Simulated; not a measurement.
Write an input for a single-point calculation of AcSi2 with PBEsol (scalar-relativistic), a cutoff of 600 eV (density cutoff 5 times that), a Γ-centred 6×6×6 mesh and Gaussian smearing of 0.05 eV, without spin polarisation. Forces, stress and eigenvalues are wanted. The structure:
```
Ac Si
1.0
    -2.0776925815    2.0776925815    5.0852407187
     2.0776925815   -2.0776925815    5.0852407187
     2.0776925815    2.0776925815   -5.0852407187
Ac Si
1 2
Direct
  0.0000000000 0.0000000000 0.0000000000
  0.3353000000 0.3353000000 0.0000000000
  0.6647000000 0.6647000000 0.0000000000
```

```yaml
crystal:
  lattice:
    - [-2.0776925815, 2.0776925815, 5.0852407187]
    - [2.0776925815, -2.0776925815, 5.0852407187]
    - [2.0776925815, 2.0776925815, -5.0852407187]
  atoms:
    - { symbol: Ac, position: [0.0, 0.0, 0.0] }
    - { symbol: Si, position: [0.3353, 0.3353, 0.0] }
    - { symbol: Si, position: [0.6647, 0.6647, 0.0] }
basis:
  ecutwfc: 600
  ecutrho_ratio: 5
kpoints:
  mp_grid: { grid: [6, 6, 6] }
hamiltonian:
  xc: pbesol
scf:
  occupations: { method: gaussian, width: 0.05 }
output:
  forces: true
  stress: true
  eigenvalues: true
```

Launched as:
```sh
dft run input.yaml --threads 4 --pin off --max-ram 4096MiB --backend cpu --events-out ev --progress --plain --runs-dir out
```

Run as written, it has 29 valence electrons, 2953 plane waves at Γ, 16 symmetry operations and 30 irreducible k-points; it took 7 SCF iterations in all. 

The start was a prototype's sites filled with these elements, not a measured cell.

Time and hardware: a run of the PBEsol single point behind this (3 atoms in its input) needed 4.1 s on 4 threads (processor not recorded). The program was a development build.
